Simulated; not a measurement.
Eu5Sn12Ir6: frames of a relaxation, V_Eu, charge +0, atoms relaxed at the host's cell

Computed with a plane-wave PAW code (scalar-relativistic, PAW set soft_2): PBEsol, collinear spin, 420 eV cutoff, k-mesh 3×3×3.

Positions in Å and forces in eV/Å; free energies count from the last frame.

```
23
Lattice="6.549 5.475 0.000 6.549 -5.475 0.000 4.366 0.000 -7.459" Properties=species:S:1:pos:R:3:forces:R:3 pbc="T T T" step=1 dE=0.182eV
Eu   10.914   -0.752   -1.865   -0.056    0.005   -0.002
Eu    2.183   -0.752   -1.865    0.056    0.005    0.002
Eu    6.549    0.752   -5.594    0.030   -0.110    0.116
Eu   10.914    0.752   -5.594   -0.030   -0.110   -0.116
Eu   15.280    0.752   -5.594    0.000   -0.041    0.000
Ir    6.549   -2.302   -5.594   -0.085   -0.103   -0.073
Ir   10.914   -2.302   -5.594    0.085   -0.103    0.073
Ir    8.732    3.172   -5.594    0.000   -0.001    0.000
Ir    6.549    2.302   -1.865    0.000    0.020    0.000
Ir   10.914    2.302   -1.865   -0.159   -0.161   -0.008
Ir    8.732   -3.172   -1.865    0.159   -0.161    0.008
Sn   13.097   -1.585   -7.107   -0.443    0.054   -0.433
Sn   10.914    3.890   -7.107   -0.008   -0.076    0.103
Sn    8.732   -1.585   -7.107    0.464    0.032   -0.358
Sn    6.549   -3.890   -0.352   -0.022    0.431   -0.196
Sn    4.366    1.585   -0.352    0.134   -0.026   -0.152
Sn    8.732    1.585   -0.352   -0.133   -0.036   -0.178
Sn   13.097   -1.585   -4.082    0.008   -0.076   -0.103
Sn    4.366   -1.585   -4.082    0.443    0.054    0.433
Sn    8.732   -1.585   -4.082   -0.464    0.032    0.358
Sn   13.097    1.585   -3.377    0.022    0.431    0.196
Sn    4.366    1.585   -3.377    0.133   -0.036    0.178
Sn    8.732    1.585   -3.377   -0.134   -0.026    0.152
```

```
23
Lattice="6.549 5.475 0.000 6.549 -5.475 0.000 4.366 0.000 -7.459" Properties=species:S:1:pos:R:3:forces:R:3 pbc="T T T" step=3 dE=0.002eV
Eu   10.912   -0.764   -1.876    0.006   -0.030   -0.004
Eu    2.186   -0.764   -1.854   -0.006   -0.030    0.004
Eu    6.555    0.735   -5.605    0.000   -0.004   -0.016
Eu   10.908    0.735   -5.583    0.000   -0.004    0.016
Eu   15.280    0.749   -5.594    0.000    0.005    0.000
Ir    6.560   -2.314   -5.630   -0.021   -0.002    0.024
Ir   10.903   -2.314   -5.559    0.021   -0.002   -0.024
Ir    8.732    3.179   -5.594    0.000   -0.033    0.000
Ir    6.549    2.326   -1.865    0.000   -0.013    0.000
Ir   10.884    2.265   -1.869    0.020    0.001   -0.017
Ir    8.762   -3.210   -1.860   -0.020    0.001    0.017
Sn   13.027   -1.573   -7.165   -0.041    0.016   -0.042
Sn   10.909    3.890   -7.081   -0.007    0.004    0.023
Sn    8.806   -1.580   -7.151    0.042    0.010   -0.016
Sn    6.543   -3.820   -0.370   -0.001   -0.015   -0.035
Sn    4.396    1.583   -0.356   -0.001    0.018    0.000
Sn    8.701    1.562   -0.372   -0.010    0.022    0.001
Sn   13.103   -1.585   -4.107    0.007    0.004   -0.023
Sn    4.436   -1.573   -4.024    0.041    0.016    0.042
Sn    8.657   -1.580   -4.037   -0.042    0.010    0.016
Sn   13.103    1.655   -3.360    0.001   -0.015    0.035
Sn    4.397    1.562   -3.357    0.010    0.022   -0.001
Sn    8.701    1.583   -3.374    0.001    0.018    0.000
```

```
23
Lattice="6.549 5.475 0.000 6.549 -5.475 0.000 4.366 0.000 -7.459" Properties=species:S:1:pos:R:3:forces:R:3 pbc="T T T" step=4 dE=0.000eV
Eu   10.914   -0.774   -1.878    0.002    0.003   -0.002
Eu    2.184   -0.774   -1.851   -0.002    0.003    0.002
Eu    6.560    0.738   -5.615   -0.005    0.003    0.015
Eu   10.903    0.738   -5.574    0.005    0.003   -0.015
Eu   15.280    0.749   -5.594    0.000    0.001    0.000
Ir    6.558   -2.314   -5.622    0.004   -0.010    0.002
Ir   10.905   -2.314   -5.566   -0.004   -0.010   -0.002
Ir    8.732    3.176   -5.594    0.000    0.007    0.000
Ir    6.549    2.330   -1.865    0.000    0.008    0.000
Ir   10.889    2.259   -1.869   -0.004    0.022    0.000
Ir    8.757   -3.216   -1.861    0.004    0.022    0.000
Sn   13.007   -1.562   -7.184    0.014   -0.007    0.012
Sn   10.906    3.888   -7.067    0.005    0.012   -0.027
Sn    8.819   -1.577   -7.155   -0.014   -0.003   -0.019
Sn    6.542   -3.838   -0.372    0.006    0.015    0.007
Sn    4.394    1.591   -0.358    0.013   -0.018   -0.003
Sn    8.701    1.574   -0.369   -0.005   -0.024   -0.001
Sn   13.105   -1.586   -4.121   -0.005    0.012    0.027
Sn    4.456   -1.562   -4.004   -0.014   -0.007   -0.012
Sn    8.644   -1.577   -4.034    0.014   -0.003    0.019
Sn   13.104    1.636   -3.357   -0.006    0.015   -0.007
Sn    4.397    1.574   -3.360    0.005   -0.024    0.001
Sn    8.704    1.591   -3.371   -0.013   -0.018    0.003
```

Caveats: 4f shell without a U, which puts 4f levels too near the Fermi level; open f or d shells may hold a state above the lowest.

Wall-clock times: PBEsol single point (24 atoms), 38 s; PBEsol cell relaxation (8 atoms), 89 s; PBEsol relaxation (23 atoms), 4.2 min. They ran on 8 threads of Intel Xeon 6975P-C (Granite Rapids). Launch command: `dft run input.yaml --threads 8 --pin off --max-ram 14336MiB --backend cpu --events-out ev --progress --plain --runs-dir out`. Each time covers all that its run computed. The machines were shared with other jobs. The program was a development build.
